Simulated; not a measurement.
Ra₂PCl (space group R-3m, from a cell of Ba2PCl)

Computed with an electronic-structure code (plane waves, PAW, 600 eV cutoff): PBE, scalar-relativistic, no spin polarisation, Γ-centred 6×6×6 mesh, 0.05 eV Gaussian smearing. The datasets are the program's generated set soft_2.

```cif
data_structure
_symmetry_space_group_name_H-M 'R-3m:H'
_symmetry_Int_Tables_number 166
_cell_length_a 4.7978
_cell_length_b 4.7978
_cell_length_c 23.7611
_cell_angle_alpha 90.000
_cell_angle_beta 90.000
_cell_angle_gamma 120.000
_cell_volume 473.68
loop_
_atom_site_label
_atom_site_type_symbol
_atom_site_symmetry_multiplicity
_atom_site_Wyckoff_symbol
_atom_site_fract_x
_atom_site_fract_y
_atom_site_fract_z
_atom_site_occupancy
Ra1 Ra 6 c 0.33333 0.66667 0.90687 1
P1 P 3 b 0.66667 0.33333 0.83333 1
Cl1 Cl 3 a 0.00000 0.00000 0.00000 1
```

The start was a prototype's sites filled with these elements, not a measured cell.

The cell above was scaled in volume, and shape and atoms were relaxed at each volume within its symmetry. Energies are counted from the cell above.

Cell and atoms are those of this level's equilibrium.

```csv
V (Å³/atom),ΔE (meV/atom),P from the stress (GPa)
37.302,9.87,1.57
37.894,5.04,1.11
38.683,1.17,0.52
39.473,0.00,-0.01
40.262,1.27,-0.49
41.052,4.70,-0.91
42.236,13.38,-1.45
43.420,25.67,-1.89
```

Q: Do the energies and the pressures agree? Compare −ΔE/ΔV between neighbouring points (1 meV/Å³ = 0.1602 GPa) with the mean of their pressures.

A: 
```
interval (Å³/atom)  −ΔE/ΔV (GPa)  mean P (GPa)
    37.30 to 37.89           1.3           1.3
    37.89 to 38.68           0.8           0.8
    38.68 to 39.47           0.2           0.3
    39.47 to 40.26          -0.3          -0.2
    40.26 to 41.05          -0.7          -0.7
    41.05 to 42.24          -1.2          -1.2
    42.24 to 43.42          -1.7          -1.7
```
They differ by 0.03 GPa at most.

Q: What do the two routes give for V0, B0 and B0′?

A: A third-order Birch–Murnaghan fit of the energies: V0 = 39.44 Å³/atom, B0 = 25 GPa, B0′ = 4.7. A polynomial of P in ln V, with B = −dP/d ln V at P = 0: V0 = 39.46 Å³/atom, B0 = 25 GPa, B0′ = 4.3. B0′ isn't converged to its last digit.

B0·V0 = 24.6 GPa × 39.44 Å³ = 6.05 eV/atom sets the scale: near the minimum ΔE ≈ ½ B0 V0 x², with x = V/V0 − 1, and a pressure of 0.25 GPa squeezes the volume by about 1 %. At the ends of the curve: x = −5.4 % predicts 8.9 meV/atom and the run gives 9.9; x = +10.1 % predicts 30.8 meV/atom and the run gives 25.7. The curve is steeper than the parabola on the compressed side and flatter on the expanded side: the bulk modulus rises with pressure.

For elements this heavy, spin–orbit coupling would shift levels and gaps; it isn't included here.

Wall time of the runs with 4 atoms in the input, where recorded: PBE fixed-volume relaxation (7 runs), 30 to 41 s each; PBE single point, 56 s. They ran on 2 threads of Arm Neoverse V2. Launch command: `dft run input.yaml --threads 2 --pin off --max-ram 3072MiB --backend cpu --events-out ev --progress --plain --runs-dir out`. The times give a sense of scale, and aren't a controlled comparison. The hosts were shared with other jobs. The program was a development build.
